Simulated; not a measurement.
Q: GeMo3 (A15 (Cr3Si type), Pm-3n) is relaxed with DFT-PBEsol with PAW potentials. What lattice parameters of the conventional cell result?

A: a = 4.906 Å.

Q: Is it a metal or does it have a gap at this level?

A: No gap at this level.

The first step of the workflow began from a Materials Project structure, measured or hypothetical; the Crystallography Open Database copy checked does not list it. Its standing as an ambient phase is unchecked. Symmetry was held in the PBEsol relaxation; its stability against distortions is not shown here. The run is not spin-polarised. Spin–orbit coupling is left out wherever it is not named.

Potentials: the later of the program's two PAW sets.
